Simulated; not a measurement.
A starting guess for Sm:

```xyz
1
Lattice="3.3377 0.0000 0.0000 0.0000 3.3377 0.0000 0.0000 0.0000 3.3377" Properties=species:S:1:pos:R:3 pbc="T T T"
Sm     0.0000     0.0000     0.0000
```
Starting moments (μB, in the order of the atoms Sm): 5.0.

Q: What pressure does DFT-r²SCAN with PAW potentials find here?

A: 0.4 GPa.

Q: Cell and atoms are relaxed under the start's symmetry. What changes?

A: The volume grows by 2.6 % and the energy changes by -1 meV/atom; space group Pm-3m. Structure at the end of this first relaxation, on a coarse k-mesh:
```xyz
1
Lattice="3.3660 0.0000 0.0000 0.0000 3.3660 0.0000 0.0000 0.0000 3.3660" Properties=species:S:1:pos:R:3 pbc="T T T"
Sm     0.0000     0.0000     0.0000
```

The cell is a constructed one: a structure type filled with these elements; neither database checked (COD, Materials Project) lists it. It is not the phase usual at ambient conditions (space group No. 166). The r²SCAN relaxation kept the symmetry of its start; its stability against distortions is not shown here. The runs shown start from the moments given; the last run of the workflow is ferromagnetic, the only order run, not a proven ground state. The cell computed holds one magnetic atom, so no antiferromagnetic order was within reach. The 4f shell is in the valence, and the state reached may lie above the lowest one. No Hubbard U is applied. Spin–orbit coupling is left out wherever it is not named.

Potentials: the later of the program's two PAW sets.
